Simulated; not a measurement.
A starting guess for Si₂BN:

```xyz
4
Lattice="1.5671 0.9048 5.1211 -1.5671 0.9048 5.1211 0.0000 -1.8095 5.1211" Properties=species:S:1:pos:R:3 pbc="T T T"
B      0.0000     0.0000     0.0000
N      0.0000     0.0000     1.9204
Si     0.0000     0.0000     7.6817
Si     0.0000     0.0000     9.6026
```

### Question
What pressure and largest force component does r²SCAN in a plane-wave PAW code find here?

### Answer
21.7 GPa and 9.00 eV/Å.

### Question
Cell and atoms are relaxed under the start's symmetry. What changes?

### Answer
The volume grows by 5.0 % and the energy changes by -397 meV/atom; space group R3m. Structure at the end of this first relaxation, on a coarse k-mesh:
```xyz
4
Lattice="1.5690 0.9059 5.3646 -1.5690 0.9059 5.3646 0.0000 -1.8117 5.3646" Properties=species:S:1:pos:R:3 pbc="T T T"
B      0.0000     0.0000     0.1984
N      0.0000     0.0000     1.8493
Si     0.0000     0.0000     7.8791
Si     0.0000     0.0000    10.1909
```

The start of the workflow was typed in or built on a structure type; neither database checked (COD, Materials Project) lists it. Its standing as an ambient phase is unchecked. Symmetry was held in the r²SCAN relaxation; its stability against distortions is not shown here.

Potentials: the earlier of the program's two PAW sets. The files were generated under PBE; for other functionals the program regenerates the frozen cores, and for LDA and PBEsol the local potential too.
